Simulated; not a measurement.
A distorted cell of CrCuO2 (delafossite type, space group R-3m):

```xyz
4
Lattice="1.5064 0.8697 5.7051 -1.5064 0.8697 5.7051 0.0000 -1.7394 5.7051" Properties=species:S:1:pos:R:3 pbc="T T T"
Cu     0.0000     0.0000     0.0000
Cr     0.0000     0.0000     8.5576
O      0.3960     0.3960     1.8562
O      0.0000     0.0000    15.2591
```

Calculation: PBE (plane waves to 420 eV, PAW, scalar-relativistic). k mesh 10×10×10 (Γ-centred), Fermi-Dirac smearing 0.05 eV. Energies are smeared free energies. Stress and pressure are positive under compression. As the smearing reaches across the gap at some points, energies and forces of such displacements shift with the k mesh and the smearing. CrCuO2 is run spin-polarised and with no Hubbard U. CrCuO2 was relaxed with its symmetry unable to fall. Relaxed CrCuO2 ends ferromagnetic. The PAW data are the program's earlier set. The magnetic order is the one the run started from; other orders were not tried.

**Question.** What forces act on the atoms (eV/Å, Cartesian)?

**Answer.** 
```json
[
 {"atom": "Cu1", "Fx": "0.463", "Fy": "0.577", "Fz": "0.513"},
 {"atom": "Cr2", "Fx": "-0.173", "Fy": "3.067", "Fz": "2.919"},
 {"atom": "O3", "Fx": "-0.734", "Fy": "-4.120", "Fz": "-3.723"},
 {"atom": "O4", "Fx": "0.444", "Fy": "0.475", "Fz": "0.291"}
]
```

**Question.** What is the stress tensor (GPa)?

**Answer.** 
```
    1.4     -5.4      3.1
   -5.4     14.6     14.5
    3.1     14.5     11.4
```
The pressure, a third of the trace, is 9.1 GPa.

**Question.** In it atom 3 sits (0.396, 0.396, 0.000) Å away from its relaxed site. What is its energy relative to the relaxed cell?

**Answer.** 1181 meV/cell.

(A displaced cell: forces are minus the slopes of the energy, force constants its curvatures, and phonons follow from these.)
